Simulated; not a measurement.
SiB$_{2}$Mo$_{5}$ in space group I4/mcm (No. 140; Si on 4a, B on 8h, Mo on 4c, Mo on 16l) under volume change, PBEsol (plane waves, PAW), shape and atoms relaxed at each volume.

| V (Å³/atom) | E − E(relaxed) (meV/atom) | P (GPa) |
|---|---|---|
| 11.274 | 107.0 | 33.43 |
| 11.645 | 44.9 | 20.45 |
| 12.017 | 10.6 | 9.40 |
| 12.389 | 0.0 | 0.00 |
| 12.760 | 9.5 | -7.96 |
| 13.132 | 36.0 | -14.68 |
| 13.504 | 76.7 | -20.30 |

Problem. What does a third-order Birch–Murnaghan fit give for V₀, B₀ and B′?

Solution. V₀ = 12.39 Å³/atom, B₀ = 287 GPa, B′ = 4.5.

The workflow started from a Materials Project entry (that database holds measured and hypothetical structures alike); the Crystallography Open Database files this formula in space group No. 140, but the cells were not matched. Whether it is the stable phase at ambient conditions was not checked. Symmetry was held in the PBEsol relaxation; its stability against distortions is not shown here. The run is not spin-polarised.

Potentials: the later of the program's two PAW sets.
